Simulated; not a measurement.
An input:

Input:
```yaml
crystal:
  lattice:
    - [-2.807, 4.7915, 2.7735]
    - [2.807, -4.7915, 2.7735]
    - [2.807, 4.7915, -2.7735]
  atoms:
    - { symbol: S, position: [0.8818, 0.7912, 0.673] }
    - { symbol: S, position: [0.3818, 0.7088, 0.0906] }
    - { symbol: S, position: [0.6182, 0.2912, 0.9094] }
    - { symbol: S, position: [0.1182, 0.2088, 0.327] }
    - { symbol: Si, position: [0.75, 0.75, 0.0] }
    - { symbol: Si, position: [0.25, 0.25, 0.0] }
kpoints:
  mp_grid: { grid: [6, 6, 6] }
basis: { xc_grid: 2 }
hamiltonian:
  xc: pbe
  pseudopotentials: { kind: paw }
scf:
  occupations: { method: gaussian, width: 0.05 }
relax:
  f_tol: 0.02
  max_steps: 150
  cell: {}
output: { eigenvalues: true }
```

Q: How many symmetry operations and irreducible k-points will the run report?

A: 8 operations, 46 of 216 k-points.

Q: With a cutoff of 420 eV, how many plane waves at Γ?

A: 2953.

It took roughly 100 core-seconds on shared server cores.

Space group Ibam. Symmetry was held in the PBE relaxation. A crystal of weakly bound chains computed without a dispersion correction: the cell and the soft elastic constants depend strongly on that.

Potentials: the later of the program's two PAW sets.

The program is a plane-wave DFT code.
